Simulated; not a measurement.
**Polymorphs of Al₂BP**

All numbers below come from DFT PBE+D3(BJ), scalar-relativistic, plane waves, PAW. All cells share a 420 eV cutoff and Γ-centred k meshes spaced at most about 0.3 Å⁻¹ (about 0.25 or finer for metals, 2π included). No spin polarisation.

The zero of energy is the elements' standard structures at the same level; no fitted shifts are applied. The references include black phosphorus.

These are static total energies at zero pressure. Larger cells and other orderings weren't all tried, so the list isn't exhaustive.

Invented guesses were relaxed alike, and ends that match in structure were merged. ΔE counts from the first row. Coordination counts Al or B atoms around P (for each partner element, those within 1.25 times its shortest distance or 1.15 times the sum of covalent radii, where it is the nearest in units of that sum or under 1.3; a plus sign parts groups by distance over the sum of covalent radii). The ends were matched against large subsets of the Crystallography Open Database and the Materials Project, so a missing match doesn't prove that a structure is unreported.

```csv
#,reached from,type and space group,atoms,Å³/atom,coordination,ΔE (meV/atom),gap on mesh (eV),in databases
1,two kinds of sheet stacked in turn,P3m1 (No. 156),4,13.4,P 7,0,0.00,no match
2,two kinds of sheet stacked in turn,P3m1 (No. 156),4,17.0,P 4,209,0.00,no match
3,two kinds of sheet stacked in turn,P3m1 (No. 156),4,15.2,P 3+3,269,0.00,no match
```

The lowest: Space group P3m1 (No. 156), trigonal, a = 3.548 Å, c = 4.928 Å. Al on its first site has 3 B at 2.39 Å, 3 P at 2.56 Å and 3 Al at 2.80 Å; around Al on its second site lie 3 B at 2.16 Å, 3 P at 2.52 Å and 3 Al at 2.80 Å; B has 1 P at 2.15 Å, 3 Al at 2.16 Å, 3 Al at 2.39 Å and 1 P at 2.78 Å; P has 1 B at 2.15 Å, 6 Al at 2.52–2.56 Å and 1 B at 2.78 Å. Its energy over the elements is +0.09 eV/atom. A positive value: parting into the elements would lower its energy. An observed structure of this formula, if there is one, may be missing.

```cif
data_structure
_symmetry_space_group_name_H-M 'P3m1'
_symmetry_Int_Tables_number 156
_cell_length_a 3.5481
_cell_length_b 3.5481
_cell_length_c 4.9276
_cell_angle_alpha 90.000
_cell_angle_beta 90.000
_cell_angle_gamma 120.000
_cell_volume 53.72
loop_
_atom_site_label
_atom_site_type_symbol
_atom_site_symmetry_multiplicity
_atom_site_Wyckoff_symbol
_atom_site_fract_x
_atom_site_fract_y
_atom_site_fract_z
_atom_site_occupancy
Al1 Al 1 c 0.66667 0.33333 0.86689 1
Al2 Al 1 b 0.33333 0.66667 0.47850 1
B1 B 1 a 0.00000 0.00000 0.61598 1
P1 P 1 a 0.00000 0.00000 0.17957 1
```

The second: Space group P3m1 (No. 156), trigonal, a = 3.431 Å, c = 6.675 Å. Around Al on its first site lie 1 B at 2.08 Å and 3 P at 2.35 Å; around Al on its second site lie 3 B at 2.21 Å and 1 P at 2.37 Å; around B lie 1 Al at 2.08 Å and 3 Al at 2.21 Å; P is surrounded by 4 Al at 2.35–2.37 Å. Counting Al or B atoms around P, the first has P 7 and the second has P 4. Cells relaxed within their symmetry can be saddle points. Some types were kept out of the candidates beforehand, so the set may lack a known form.
